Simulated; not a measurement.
Input and command of a plane-wave DFT calculation:

```yaml
crystal:
  lattice:
    - [0.0, 2.967667, 2.967667]
    - [2.967667, 0.0, 2.967667]
    - [2.967667, 2.967667, 0.0]
  atoms:
    - { symbol: Te, position: [0.5, 0.5, 0.5] }
    - { symbol: As, position: [0.0, 0.0, 0.0] }
basis:
  ecutwfc: 500
kpoints:
  mp_grid: { grid: [4, 4, 4] }
hamiltonian:
  xc: r2scan
scf:
  occupations: { method: gaussian, width: 0.1 }
output:
  forces: true
  stress: true
  eigenvalues: true
```

```bash
dft run input.yaml --threads 1 --pin off --max-ram 2560MiB --backend cpu --events-out ev --progress --plain --runs-dir out
```

Processor: Intel(R) Xeon(R) Processor @ 2.50GHz (Skylake/Cascade Lake), 1 thread, on a host shared with other jobs.

Question: Estimate time, memory and problem size.

Answer: About 5.7 s on 1 thread of Intel(R) Xeon(R) Processor @ 2.50GHz (Skylake/Cascade Lake) (shared host), peak memory 0.46 GiB. It solves 20 bands at 8 k points (the mesh reduced by symmetry) with about 1363 plane waves, in 6 SCF iterations.
